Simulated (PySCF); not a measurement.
A molecule has these computed properties:

* **highest occupied level (PBE/def2-TZVPD, PySCF; gas phase, geometry B3LYP-D3(BJ)/def2-TZVPD)**: -6.18 eV
* **mean static polarisability (r2SCAN/def2-TZVPD, PySCF; gas phase, geometry B3LYP-D3(BJ)/def2-TZVPD)**: 29.2 bohr³
* **orbital gap (PBE/def2-TZVPD, PySCF; gas phase, geometry B3LYP-D3(BJ)/def2-TZVPD)**: 1.38 eV
* **highest occupied level (r2SCAN/def2-TZVPD, PySCF; gas phase, geometry B3LYP-D3(BJ)/def2-TZVPD)**: -6.29 eV
* **dipole moment (M06-2X/def2-TZVPD, PySCF; gas phase, geometry B3LYP-D3(BJ)/def2-TZVPD)**: 6.76 D
* **mean static polarisability (PBE/def2-TZVPD, PySCF; gas phase, geometry B3LYP-D3(BJ)/def2-TZVPD)**: 30.8 bohr³
* **orbital gap (M06-2X/def2-TZVPD, PySCF; gas phase, geometry B3LYP-D3(BJ)/def2-TZVPD)**: 5.33 eV
* **dipole moment (r2SCAN/def2-TZVPD, PySCF; gas phase, geometry B3LYP-D3(BJ)/def2-TZVPD)**: 6.32 D
* **mean static polarisability (M06-2X/def2-TZVPD, PySCF; gas phase, geometry B3LYP-D3(BJ)/def2-TZVPD)**: 24.8 bohr³

To which candidate do these values belong?
A) CH3Be+ (SMILES [Be+][CH3])
B) Cl2OTa (SMILES [O]=[Ta]([Cl])[Cl], multiplicity 2)
C) H4BeSi (SMILES [BeH][SiH3])
D) BeO (SMILES [Be]=[O])

D, BeO (SMILES [Be]=[O]). The others differ: H4BeSi (SMILES [BeH][SiH3]) has orbital gap 4.53 eV (PBE/def2-TZVPD, PySCF; gas phase, geometry B3LYP-D3(BJ)/def2-TZVP) and orbital gap 8.15 eV (M06-2X/def2-TZVPD, PySCF; gas phase, geometry B3LYP-D3(BJ)/def2-TZVP); Cl2OTa (SMILES [O]=[Ta]([Cl])[Cl], multiplicity 2) has dipole moment 1.76 D (M06-2X/def2-TZVPD, PySCF; gas phase, geometry PBE0-D3(BJ)/def2-SVP) and dipole moment 1.66 D (r2SCAN/def2-TZVPD, PySCF; gas phase, geometry B3LYP-D3(BJ)/def2-SVP); CH3Be+ (SMILES [Be+][CH3]) has orbital gap 3.46 eV (PBE/def2-TZVPD, PySCF) and highest occupied level -14.19 eV (PBE/def2-TZVPD, PySCF).
